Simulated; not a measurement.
## SnC₂S₂N₂, one structure, two calculations

Cell: a COD entry, its atoms then relaxed with PBE in this cell.

Space group P-1 (No. 2); a = 4.8792, b = 5.6694, c = 10.1845 Å, α = 100.37°, β = 97.32°, γ = 93.22°.

| site | Wyckoff | site symmetry | x | y | z |
| --- | --- | --- | --- | --- | --- |
| Sn | 2i | 1 | 0.6773 | 0.1912 | 0.2430 |
| C3 | 2i | 1 | 0.3103 | 0.6018 | 0.1253 |
| C5 | 2i | 1 | 0.2990 | 0.2495 | 0.5025 |
| S7 | 2i | 1 | 0.2357 | 0.8642 | 0.0934 |
| S9 | 2i | 1 | 0.1240 | 0.2809 | 0.6291 |
| N11 | 2i | 1 | 0.3540 | 0.4088 | 0.1475 |
| N13 | 2i | 1 | 0.4176 | 0.2233 | 0.4075 |

One atom of each set is listed.

First run. Computed with an electronic-structure code: DFT, PBE, plane waves and PAW, scalar-relativistic, 420 eV cutoff, Γ-centred 6×5×3 k-points, Fermi–Dirac smearing 0.02 eV.

```tsv
site	V_zz (10²¹ V/m²)	η
Sn	-13.59	0.16
C3	-2.96	0.08
C5	-2.89	0.01
S7	19.63	0.38
S9	19.39	0.28
N11	-2.82	0.48
N13	-1.35	0.36
```

Second run. The same atoms and settings, except that the functional is r2SCAN and the cutoff is 500 eV.

Question: Given the first result, estimate the second.

Answer: 

```
site    V_zz     η  change of V_zz
  Sn  -14.66  0.13           -1.07
  C3   -3.34  0.07           -0.38
  C5   -3.27  0.01           -0.38
  S7    20.0  0.37           +0.42
  S9   19.83  0.25           +0.44
 N11   -2.82  0.46            0.00
 N13   -1.35  0.33            0.00
```

The largest change of V_zz is on Sn, from -13.59 to -14.66. In per cent, |V_zz| changes by +8 on Sn, +13 on C, +2 on S, 0 on N (all sites that start above 0.5). Isomer shifts (Sn against SnO₂, from the density at the nucleus and a line fitted to measured compounds for each functional; the lines scatter by about 0.1 mm/s, so smaller changes between functionals mean little): Sn 3.62 → 3.62 mm/s.

Without spin–orbit coupling (the program notes it for Sn) the gradients can shift by some per cent, and by up to a factor of two, as the program warns.
For the second run: The largest force is 0.7 eV/Å, so the atoms aren't at the calculated equilibrium and relaxing them would move these values. With these PAW files V_zz is typically within 2 to 3 % of all-electron values, but misses above 10 % occur on Sn.

Time and hardware: of two timed runs behind this (inputs of 14 atoms), the shorter needed 1.8 min of wall time and the longer 3.7 min, on one thread of Arm Neoverse V2. Launch command: `dft run input.yaml --threads 1 --pin off --max-ram 3072MiB --backend cpu --events-out ev --progress --plain --runs-dir out`. The hosts were shared with other jobs. The program was a development build.
